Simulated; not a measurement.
# Formation energy of PaS (zincblende structure)

Level of theory: DFT, PBEsol, scalar-relativistic, collinear spin; plane waves to 420 eV with PAW datasets, Γ-centred 10×10×10 mesh, 0.05 eV Gaussian smearing; PAW files: the program's generated set soft_2.

This is a trial structure: such lanthanide and actinide compounds mostly take the rock-salt structure.

Symmetry: F-43m, No. 216, cubic system. Conventional cell: a = 6.076 Å, b = 6.076 Å, c = 6.076 Å, α = 90.00°, β = 90.00°, γ = 90.00°. Around Pa (site symmetry -43m) lie 4 S at 2.63 Å. Around S (site symmetry -43m) lie 4 Pa at 2.63 Å. (Shells end 15 % past the nearest neighbour.)

The elements were computed in their standard states with the same datasets, cutoff and functional (metals past bismuth relaxed, though not below 94.5 % of their measured volumes, the rest of the way estimated from pressure and bulk modulus). The compound's run is ferromagnetic, with site spin moments Pa 0.65 μB. Absolute energies hang on the potentials; compare differences alone.

Energy of the relaxed cell (2 atoms, smearing extrapolated to zero): -14353.006 eV. Elements, in eV/atom: Pa -13466.883, S -884.892.

Problem. What is the formation energy?

Solution. [-14353.006 − (1 × -13466.883 + 1 × -884.892)] / 2 = -0.62 eV/atom, or -59 kJ per mole of atoms.

The value is for 0 K, without zero-point energy. Uncorrected semilocal values for oxides, chalcogenides and halides often miss by tenths of an eV an atom. A negative value shows stability against the elements alone, not against other compounds or structures.

Spin–orbit coupling, which matters for such heavy elements, is left out. The run wasn't fully tested for a lower electronic state. Site moments are of spin, integrated over atomic spheres. Only parallel moments were tried, so the real magnetic order may be another.

Time and hardware: 5 of the runs behind this (inputs of 2 atoms) needed 6.8 to 22 s of wall time each (median 9.1 s), on 4 threads of Arm Neoverse N1. Launch command: `dft run input.yaml --threads 4 --pin off --max-ram 4096MiB --backend cpu --events-out ev --progress --plain --runs-dir out`. The hosts were shared, so the times are rough. The program was a development build.
